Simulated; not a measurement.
## RaGe₂ (AlB2-type structure)

Method: PBEsol, scalar-relativistic; no spin polarisation; PAW, 600 eV, 8×8×6 k-mesh, Gaussian smearing of 0.05 eV; PAW files: the program's generated set soft_2.

```
Ra Ge
1.0
     4.49269    0.00000    0.00000
    -2.24635    3.89078    0.00000
     0.00000    0.00000    4.98578
Ra Ge
1 2
Direct
  0.00000 0.00000 0.00000
  0.33333 0.66667 0.50000
  0.66667 0.33333 0.50000
```

The cell came from substitution into a structure type; whether the compound takes it is for experiment to say.

Path: Γ–M–K–Γ–A–L–H–A | L–M | H–K, with Γ = (0.000, 0.000, 0.000), M = (0.500, 0.000, 0.000), K = (0.333, 0.333, 0.000), A = (0.000, 0.000, 0.500), L = (0.500, 0.000, 0.500), H = (0.333, 0.333, 0.500) in reciprocal vectors of the calculation's cell.

Question: Is it a metal or an insulator, and if it has a gap, where are the band edges on this path?

Answer: A metal: bands cross the Fermi level.

Levels between -4 and 4 eV from the Fermi level at the path's named points:
```tsv
point	below E_F (eV)	above E_F (eV)
Γ	-3.27 -1.90 -1.90 -1.37 -0.09	2.23 2.23 3.67 3.89
M	-2.55 -1.79 -1.29	0.76 1.98 3.50
K	-0.99 -0.99	2.00 2.00 3.33
A	-3.86 -3.09 -1.64 -1.64	0.95 0.95 2.29 2.65 2.65 3.15
L	-3.09 -1.58 -0.70	0.16
H	-3.12 -0.75 -0.75	2.55 2.55 3.04
```

For elements this heavy, spin–orbit coupling would shift levels and gaps; it isn't included here.

The PBEsol single point behind this (3 atoms in its input) took 22 s of wall time on 4 threads (processor not recorded). The program was a development build.
